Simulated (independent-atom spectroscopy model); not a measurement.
Calculated: specular X-ray reflectivity by Parratt recursion with Névot-Croce roughness and Henke factors; no beam divergence or background; θ is the grazing angle of incidence, not 2θ. Photon energy 10000 eV (λ = 1.2398 Å).

**Question.** A film of Nb lies on Si (density 2.33 g/cm³, roughness 0.88 nm). What thickness, density and surface roughness give this curve?

| θ (°) | log₁₀ R |
| --- | --- |
| 0.1 | -0.01 |
| 0.15 | -0.02 |
| 0.2 | -0.06 |
| 0.25 | -0.13 |
| 0.3 | -0.27 |
| 0.35 | -0.55 |
| 0.4 | -1.05 |
| 0.45 | -1.89 |
| 0.5 | -3.05 |
| 0.55 | -2.38 |
| 0.6 | -2.23 |
| 0.65 | -2.34 |
| 0.7 | -2.63 |
| 0.75 | -3.13 |
| 0.8 | -4.02 |
| 0.85 | -4.48 |
| 0.9 | -3.87 |
| 0.95 | -3.73 |
| 1 | -3.81 |
| 1.05 | -4.06 |
| 1.1 | -4.49 |
| 1.15 | -5.24 |
| 1.2 | -6.57 |
| 1.25 | -5.53 |
| 1.3 | -5.28 |
| 1.35 | -5.30 |
| 1.4 | -5.50 |
| 1.45 | -5.86 |
| 1.5 | -6.45 |
| 1.55 | -7.71 |
| 1.6 | -7.60 |
| 1.65 | -7.05 |
| 1.7 | -6.98 |
| 1.75 | -7.11 |
| 1.8 | -7.41 |
| 1.85 | -7.89 |
| 1.9 | -8.68 |

**Answer.** The curve was made with thickness 9.24 nm, density 8.16 g/cm³ and roughness 0.93 nm. In a fit the fringe spacing fixes the thickness, the fringe contrast, and the critical angle where the film's is the higher one, the density, and the decay at high angle the roughness. Three successive clear minima on this grid, from 0.85° to 1.55°, give λ/(2Δsin θ) ≈ 10 nm without a refraction correction.
